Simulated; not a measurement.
Relaxed-ion elastic tensor of Os (bcc (W type), Im-3m) in GPa (Voigt order), the unnamed program at the PBEsol level (PAW); density 22.01 g/cm³, 14.35 Å³ per atom.

```csv
,1,2,3,4,5,6
1,15.7,568,568,0.0,0.0,0.0
2,568,15.7,568,0.0,0.0,0.0
3,568,568,15.7,0.0,0.0,0.0
4,0.0,0.0,0.0,260,0.0,0.0
5,0.0,0.0,0.0,0.0,260,0.0
6,0.0,0.0,0.0,0.0,0.0,260
```

### Question
Is the crystal mechanically stable?

### Answer
No: the smallest eigenvalue of C is -553 GPa.

The start of the workflow was typed in or built on a structure type; neither database checked (COD, Materials Project) lists it. It is not the phase usual at ambient conditions (space group No. 194). The cell was relaxed with PBEsol under the symmetry of its start. At this level the phase is mechanically unstable. The run is not spin-polarised. As this level gives no gap, shear constants depend on the k-mesh and smearing (Fermi–Dirac, 0.1 eV here). Scalar-relativistic: spin–orbit coupling is off unless named, which matters more the heavier the elements.

Potentials: the earlier of the program's two PAW sets. The files were generated under PBE; for other functionals the program regenerates the frozen cores, and for LDA and PBEsol the local potential too.
